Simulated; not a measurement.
Input:

Zn₂SeS:
```cif
data_SSeZn2
_chemical_formula_sum 'Zn2 Se1 S1'
_space_group_name_H-M_alt 'P 1'
_space_group_IT_number 1
_cell_length_a 3.90885
_cell_length_b 3.90885
_cell_length_c 5.52486
_cell_angle_alpha 90.000
_cell_angle_beta 90.000
_cell_angle_gamma 90.000
loop_
_space_group_symop_operation_xyz
  'x, y, z'
loop_
_atom_site_label
_atom_site_type_symbol
_atom_site_fract_x
_atom_site_fract_y
_atom_site_fract_z
_atom_site_occupancy
Zn1 Zn 0.50000 0.00000 0.76293 1
Zn2 Zn 0.00000 0.50000 0.23707 1
Se1 Se 0.00000 0.00000 0.50000 1
S1 S 0.50000 0.50000 0.00000 1
```

This is the r²SCAN-relaxed structure.

### Question
All from the unnamed program at the r²SCAN level (PAW), unless another level is named. Give the Bader charges.

### Answer
Zn +0.90, Se -0.84, S -0.96 e.

Space group P-4m2. The first step of the workflow began from a Materials Project structure, measured or hypothetical; the Crystallography Open Database copy checked does not list it. Whether it is the stable phase at ambient conditions was not checked. Symmetry was held in the r²SCAN relaxation; whether a distortion lowers the energy is not shown.

Potentials: the later of the program's two PAW sets.
